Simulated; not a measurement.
The elements of this relaxed trial crystal are hidden behind letters.

```
lattice vectors (Å)
   3.4126    0.0000    0.0000
   0.0000    3.4126    0.0000
   0.0000    0.0000    3.4126
fractional positions
X 0.0000 0.0000 0.0000
Z 0.5000 0.5000 0.5000
```

These are results of DFT PBE, scalar-relativistic, plane waves, PAW, not measurements. Settings of the last relaxation (2-atom cell): 420 eV, 8×8×8 k points, Gaussian smearing of 0.02 eV, no spin polarisation.

| Property | Result |
| --- | --- |
| Space group | Pm-3m (No. 221) |
| Conventional cell | a = 3.413 Å |
| Volume per atom | 19.87 Å³ |
| Density | 1.68 g/cm³ |
| Formation energy | −0.122 eV/atom |
| Gap on the 8×8×8 mesh of the 2-atom cell | 2.20 eV |

Energies are uncorrected and count from the elements' standard states at the same level.

Problem. X is an s-block element of period 4 and Z is an s-block element of period 1. Which elements are they?

Solution. X = K, Z = H, so the formula is KH, here in the caesium chloride type. Density times volume gives a mean mass of 1.68 × 19.87/1.6605 = 20.1 u per atom, and this set has 20.1 u. Among the elements that the hints allow, only these give it. K is surrounded by 8 H at 2.96 Å and 6 K at 3.41 Å; H has 8 K at 2.96 Å and 6 H at 3.41 Å.

Kohn–Sham gaps at this level usually fall short of measured ones. Symmetry constrained the relaxation, so the result can be a saddle point.

Wall-clock times, where recorded: PBE single point (4 atoms), 1.4 s; PBE cell relaxation (3 runs, 2 to 4 atoms), 1.2 to 18 s each. They ran on one thread of Intel Xeon 6975P-C (Granite Rapids). The times give a sense of scale, and aren't a controlled comparison. The hosts were shared with other jobs. The program was a development build.
